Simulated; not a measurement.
A starting guess for TiIn2:

```yaml
crystal:
  lattice:
    - [0.00000, 4.69240, 5.16480]
    - [2.76670, 0.00000, 5.16480]
    - [2.76670, 4.69240, 0.00000]
  atoms:
    - { symbol: In, position: [0.07906, 0.42094, 0.07906] }
    - { symbol: In, position: [0.42094, 0.07906, 0.42094] }
    - { symbol: In, position: [0.17094, 0.82906, 0.17094] }
    - { symbol: In, position: [0.82906, 0.17094, 0.82906] }
    - { symbol: Ti, position: [0.75000, 0.75000, 0.75000] }
    - { symbol: Ti, position: [0.50000, 0.50000, 0.50000] }
```

### Question
What pressure and largest force component does r²SCAN in a plane-wave PAW code find here?

### Answer
-4.5 GPa and 0.15 eV/Å.

### Question
Cell and atoms are relaxed under the start's symmetry. What changes?

### Answer
The volume shrinks by 5.5 % and the energy changes by -32 meV/atom; space group Fddd. Structure at the end of this first relaxation, on a coarse k-mesh:
```yaml
crystal:
  lattice:
    - [0.00000, 4.58741, 4.92511]
    - [2.80530, 0.00000, 4.92511]
    - [2.80530, 4.58741, 0.00000]
  atoms:
    - { symbol: In, position: [0.07328, 0.42672, 0.07328] }
    - { symbol: In, position: [0.42672, 0.07328, 0.42672] }
    - { symbol: In, position: [0.17672, 0.82328, 0.17672] }
    - { symbol: In, position: [0.82328, 0.17672, 0.82328] }
    - { symbol: Ti, position: [0.75000, 0.75000, 0.75000] }
    - { symbol: Ti, position: [0.50000, 0.50000, 0.50000] }
```

The start of the workflow was typed in or built on a structure type; neither database checked (COD, Materials Project) lists it. Whether it is the stable phase at ambient conditions was not checked. The cell was relaxed with r²SCAN under the symmetry of its start; whether a distortion lowers the energy is not shown. No spin polarisation was allowed.

Potentials: the earlier of the program's two PAW sets. The files were generated under PBE; for other functionals the program regenerates the frozen cores, and for LDA and PBEsol the local potential too.
